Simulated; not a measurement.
AlB$_{2}$ in space group P6/mmm (No. 191; Al on 1a, B on 2d) at seven volumes, DFT-r²SCAN with PAW potentials, shape and atoms relaxed at each. One row is withheld.

```tsv
V (Å³/atom)	P (GPa)
7.689	21.20
7.943	13.09
8.196	6.03
8.450	0.00
8.703	-4.95
8.957	-9.38
9.210	?
```

Problem. Fit the shown pressures and predict the withheld one.

Solution. P = (3/2)B₀(x^(7/2) − x^(5/2))[1 + (3/4)(B′ − 4)(x − 1)] with x = (V₀/V)^(2/3). Least squares on the six rows gives V₀ = 8.453 Å³/atom, B₀ = 183 GPa, B′ = 4.24. At V = 9.210, x = 0.9444 and P = -13.09 GPa. The run itself gave -13.24 GPa.

The cell was relaxed with r²SCAN under the symmetry of its start; of distortions, only those at the zone centre were tested.

Potentials: the later of the program's two PAW sets.
